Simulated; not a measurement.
A relaxed cell of Si is given with its symmetry left out. The cell was found from a structure generator's guess, not taken from experiment.

Method: DFT PBE, scalar-relativistic, plane waves, PAW. Cutoff 420 eV, Γ-centred mesh, Gaussian smearing, no spin polarisation.

```yaml
crystal:
  lattice:
    - [3.51957, 0.00000, 0.00000]
    - [0.00000, 3.51957, 0.00000]
    - [0.00000, 0.00000, 6.45451]
  atoms:
    - { symbol: Si, position: [0.00000, 0.50000, 0.00000] }
    - { symbol: Si, position: [0.50000, 0.00000, 0.50000] }
    - { symbol: Si, position: [0.00000, 0.00000, 0.25000] }
    - { symbol: Si, position: [0.00000, 0.00000, 0.75000] }
```

Energies count from the standard state of Si at the same level.

(1) What space group does it have?

(2) How far does it lie from the standard state of Si?

(3) Is it a metal?

(4) From what recipe could a structure generator have reached it?

Results:

(1) P4_2/mmc (No. 131). Conventional cell: a = 3.520 Å, c = 6.455 Å. Si on a site of symmetry mmm is surrounded by 4 Si at 2.39 Å; around Si on a site of symmetry -4m2 lie 4 Si at 2.39 Å.

(2) +0.57 eV/atom. So it is a metastable form at best.

(3) Yes, bands cross the Fermi level on the 14×14×8 mesh.

(4) One such recipe: 4-connected net of one element (P4_2/mmc, No. 131). Other recipes can lead to the same cell.

The last run used a 14×14×8 mesh (in the run's order of axes) for its 4-atom cell and Gaussian smearing of 0.10 eV. A structure relaxed within its symmetry needn't be a true minimum.

Wall times with 4 atoms in the input, where recorded: PBE single point, 0.94 s; PBE cell relaxation (2 runs), 7.5 to 18 s each. They ran on one thread of Intel Xeon 6975P-C (Granite Rapids). Launch command: `dft run input.yaml --threads 1 --pin off --max-ram 2048MiB --backend cpu --events-out ev --progress --plain --runs-dir out`. Each time covers all that its run computed. The hosts were shared, so the times are rough. The program was a development build.
